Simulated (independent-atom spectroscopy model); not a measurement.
Calculated: specular X-ray reflectivity by Parratt recursion with Névot-Croce roughness and Henke factors; no beam divergence or background; θ is the grazing angle of incidence, not 2θ. Photon energy 8047.8 eV (λ = 1.5406 Å).

**Question.** A film of MoSe₂ lies on Si (density 2.33 g/cm³, roughness 0.73 nm). What thickness, density and surface roughness give this curve?

```
θ (°)  log₁₀ R
 0.07    -0.01
 0.09    -0.01
 0.11    -0.01
 0.13    -0.02
 0.15    -0.02
 0.17    -0.02
 0.19    -0.03
 0.21    -0.03
 0.23    -0.04
 0.25    -0.04
 0.27    -0.05
 0.29    -0.07
 0.31    -0.09
 0.33    -0.16
 0.35    -0.53
 0.37    -0.61
 0.39    -1.18
 0.41    -0.90
 0.43    -1.30
 0.45    -1.54
 0.47    -1.24
 0.49    -1.54
 0.51    -2.05
 0.53    -1.61
 0.55    -1.62
 0.57    -2.12
 0.59    -2.23
 0.61    -1.86
 0.63    -1.94
 0.65    -2.46
 0.67    -2.47
 0.69    -2.12
 0.71    -2.18
 0.73    -2.64
 0.75    -2.77
 0.77    -2.38
 0.79    -2.37
 0.81    -2.73
 0.83    -3.06
 0.85    -2.67
 0.87    -2.55
 0.89    -2.79
 0.91    -3.24
 0.93    -2.99
 0.95    -2.76
 0.97    -2.86
 0.99    -3.26
 1.01    -3.32
 1.03    -3.00
 1.05    -2.96
```

**Answer.** The curve was made with thickness 46.9 nm, density 6.41 g/cm³ and roughness 0.26 nm. In a fit the fringe spacing fixes the thickness, the fringe contrast, and the critical angle where the film's is the higher one, the density, and the decay at high angle the roughness. Three successive clear minima on this grid, from 0.83° to 1.01°, give λ/(2Δsin θ) ≈ 49 nm without a refraction correction.
